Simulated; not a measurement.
Density of states of a NiSn cell (a crystal with Sn atoms taken out, relaxed), per eV and atom, broadened by Gaussian smearing of width 0.1 eV and averaged over bins of 0.4 eV, from 8 eV under the Fermi level at most up to where the solved bands end.

The calculation used DFT PBE, scalar-relativistic, plane waves, PAW.

Cutoff 420 eV; k points 4×5×4 on the computed 18-atom cell (Γ-centred); Gaussian smearing, width 0.10 eV; no spin polarisation.

```xyz
18
Lattice="1.7720 4.1425 -4.5105 -4.4437 -2.1866 -4.1246 -5.7514 5.8647 0.3226" Properties=species:S:1:pos:R:3 pbc="T T T"
Ni   -4.5061    6.6670   -5.0512
Ni   -4.1321    1.4756   -3.6565
Ni   -4.0415   -1.3368   -3.3422
Ni   -2.5876    5.7408   -3.2724
Ni   -2.2747    2.9925   -3.1176
Ni   -7.3411    3.5707   -2.7004
Ni   -6.4741    5.2367   -0.8361
Ni   -6.5574    5.2888   -5.3364
Ni   -6.0913    2.2578   -5.1735
Sn   -3.9316    5.5636   -1.0148
Sn   -3.8173    2.3132   -1.1832
Sn   -1.8734    0.2074   -3.3721
Sn   -4.7561    5.3059   -7.3061
Sn   -0.2920    4.5362   -3.4265
Sn   -0.3931    2.0638   -1.4165
Sn   -1.3033    2.2639   -5.4590
Sn   -3.7333    8.1781   -3.1268
Sn   -4.5739    4.1327   -4.0316
```

```
E − E_F (eV) total Ni 3d Sn 5p Sn 5s Ni 4s
       -7.85  0.265  0.012  0.056  0.169  0.025
       -7.45  0.304  0.020  0.062  0.196  0.023
       -7.05  0.281  0.024  0.052  0.183  0.018
       -6.65  0.256  0.029  0.040  0.169  0.015
       -6.25  0.134  0.020  0.024  0.082  0.007
       -5.85  0.052  0.008  0.017  0.020  0.006
       -5.45  0.103  0.011  0.060  0.011  0.020
       -5.05  0.263  0.034  0.154  0.027  0.043
       -4.65  0.364  0.064  0.209  0.036  0.049
       -4.25  0.430  0.102  0.231  0.042  0.048
       -3.85  0.440  0.139  0.224  0.033  0.036
       -3.45  0.643  0.281  0.281  0.031  0.040
       -3.05  0.956  0.557  0.321  0.028  0.036
       -2.65  1.211  0.873  0.267  0.020  0.030
       -2.25  2.058  1.742  0.222  0.018  0.031
       -1.85  2.111  1.850  0.172  0.018  0.024
       -1.45  2.234  2.024  0.131  0.019  0.023
       -1.05  2.108  1.905  0.130  0.030  0.015
       -0.65  1.319  1.075  0.164  0.038  0.019
       -0.25  0.677  0.420  0.180  0.040  0.018
        0.15  0.457  0.224  0.158  0.040  0.017
        0.55  0.457  0.183  0.176  0.056  0.023
        0.95  0.410  0.134  0.182  0.051  0.023
```

The columns after the total are the largest Löwdin projections on the valence shells of the potentials, so they needn't add up, and the weight of a shell that a potential lacks goes to other orbitals. The cell has no gap on the mesh.

The relaxation stopped before its thresholds.

The k mesh is coarse.

Cost: 2 runs of about 30 core-minutes in all (earlier runs that led there not counted), on Intel Xeon Platinum 8259CL (Skylake/Cascade Lake) (shared hosts).